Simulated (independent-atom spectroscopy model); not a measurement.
## X-ray fluorescence of Ba₃LiOs₂O₉

Material: Ba₃LiOs₂O₉, density 7.515 g/cm³ (from a DFT-relaxed cell). Calculated with the Sherman equation for a thick sample under monochromatic light: primary fluorescence only, ideal detector. Only a fixed set of main lines is modelled (Kα, Kβ; from Sc Lℓ, Lη, Lα, Lβ1-4,6,15, Lγ1-3; from Gd Mα and Mβ, which are rough), and Siegbahn partners within 80 eV are merged at their weighted mean. Lines under 1 keV or 0.3 % are left out.

Conditions: 20.216 keV photons, incidence 45°, take-off 45° from the surface.

| energy (keV) | assignment | relative intensity | depth (μm) |
| --- | --- | --- | --- |
| 1.909 | Os Mα1,2 | 1.8 | 0.55 |
| 1.977 | Os Mβ | 0.61 | 0.53 |
| 4.465 | Ba Lα1,2 | 5.9 | 1.9 |
| 4.827 | Ba Lβ1 | 4.1 | 2.2 |
| 4.897 | Ba Lβ3,4 | 2.8 | 2.3 |
| 5.157 | Ba Lβ2,15 | 1.3 | 2.6 |
| 5.531 | Ba Lγ1 | 0.61 | 2.0 |
| 5.804 | Ba Lγ2,3 | 0.52 | 1.9 |
| 7.822 | Os Lℓ | 3.6 | 3.4 |
| 8.904 | Os Lα1,2 | 100.0 | 4.5 |
| 9.336 | Os Lη | 1.8 | 5.0 |
| 10.176 | Os Lβ4 | 10.4 | 5.9 |
| 10.217 | Os Lβ6 | 1.5 | 6.0 |
| 10.354 | Os Lβ1 | 83.3 | 6.1 |
| 10.511 | Os Lβ3 | 13.4 | 6.3 |
| 10.596 | Os Lβ2,15 | 25.6 | 6.4 |
| 12.096 | Os Lγ1 | 15.8 | 6.1 |
| 12.466 | Os Lγ2,3 | 5.6 | 5.6 |

The depth is the 1/e sampling depth of each line in this geometry.

No peak is listed for Li, O: its lines are not excited, lie outside the range or fall under the cut.
